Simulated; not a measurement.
SiO2:
Space group P3₂21 (No. 154); a = b = 4.920 Å, c = 5.416 Å, α = β = 90.00°, γ = 120.00°

| atom | site | symmetry | x | y | z |
|---|---|---|---|---|---|
| Si | 3a | .2. | 0.5311 | 0.5311 | 0.0000 |
| O | 6c | 1 | 0.2692 | 0.4131 | 0.2156 |

Relaxed at zero pressure with the unnamed program at the r²SCAN level (PAW).

**Question.** The volume is raised by 6 % and shape and atoms relax at that volume. What pressure results, and how do the axes share the change?

**Answer.** -1.9 GPa; a 2.1 %, b 2.1 %, c 1.7 %; the energy rises by 5 meV/atom.

**Question.** The gap sampled on the k-mesh is 6.61 eV before. And after?

**Answer.** 6.40 eV.

**Question.** Give the new structure.

**Answer.** 
Space group P3₂21 (No. 154); a = b = 5.024 Å, c = 5.506 Å, α = β = 90.00°, γ = 120.00°

```csv
atom,site,symmetry,x,y,z
Si,3a,.2.,0.5196,0.5196,0.0000
O,6c,1,0.2488,0.4173,0.1988
```

The phase is kept; no other phase was compared at this pressure.

Space group P3_221. The r²SCAN relaxation kept the symmetry of its start; phonons on a q-mesh show no instability.

Potentials: the earlier of the program's two PAW sets. The files were generated under PBE; for other functionals the program regenerates the frozen cores, and for LDA and PBEsol the local potential too.
